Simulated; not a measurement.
SnF$_{4}$:
```yaml
crystal:
  lattice:
    - [-2.08043, 2.08043, 4.38928]
    - [2.08043, -2.08043, 4.38928]
    - [2.08043, 2.08043, -4.38928]
  atoms:
    - { symbol: Sn, position: [0.00000, 0.00000, 0.00000] }
    - { symbol: F, position: [0.78371, 0.78371, 0.00000] }
    - { symbol: F, position: [0.21629, 0.21629, 0.00000] }
    - { symbol: F, position: [0.50000, 0.00000, 0.50000] }
    - { symbol: F, position: [0.00000, 0.50000, 0.50000] }
```

Relaxed with PBE. Special points in fractions of this cell's reciprocal vectors: Γ (0.000, 0.000, 0.000); X (0.000, 0.000, 0.500); P (0.250, 0.250, 0.250); N (0.000, 0.500, 0.000); M (0.500, 0.500, -0.500); S (0.306, 0.694, -0.306); S0 (-0.306, 0.306, 0.306); R (-0.112, 0.112, 0.500); G (0.500, 0.500, -0.112).

List the band energies nearest the valence-band maximum at these points for plane-wave PAW PBE.

In eV from the valence-band maximum; about four levels below and three above (degenerate sets whole), none deeper than 8.9 eV; … stands for higher levels left out; points with the same levels are listed once.

```
k                    below         above
-  -----------------------  ------------
Γ  -0.93 -0.93 -0.26 -0.26  3.25 10.87 …
X   -1.05 -0.57 -0.38 0.00   7.22 8.50 …
P  -1.01 -1.01 -0.12 -0.12        7.22 …
N  -0.76 -0.60 -0.55 -0.36   5.54 8.88 …
M  -0.88 -0.88 -0.19 -0.19   4.10 9.93 …
S  -0.82 -0.69 -0.43 -0.23   5.34 9.31 …
R  -1.20 -0.54 -0.39 -0.02   6.46 9.22 …
```

Space group I4/mmm. The workflow started from a Materials Project entry (that database holds measured and hypothetical structures alike); the Crystallography Open Database files this formula in space group No. 139, but the cells were not matched. Its standing as an ambient phase is unchecked. The PBE relaxation kept the symmetry of its start; its stability against distortions is not shown here. The volume lies over 15 % above that of the usual cell of this phase: another minimum, or an error of the functional. A crystal of weakly bound layers computed without a dispersion correction: the cell and the soft elastic constants depend strongly on that. Scalar-relativistic: spin–orbit coupling is off unless named, which matters more the heavier the elements.

Potentials: the later of the program's two PAW sets.
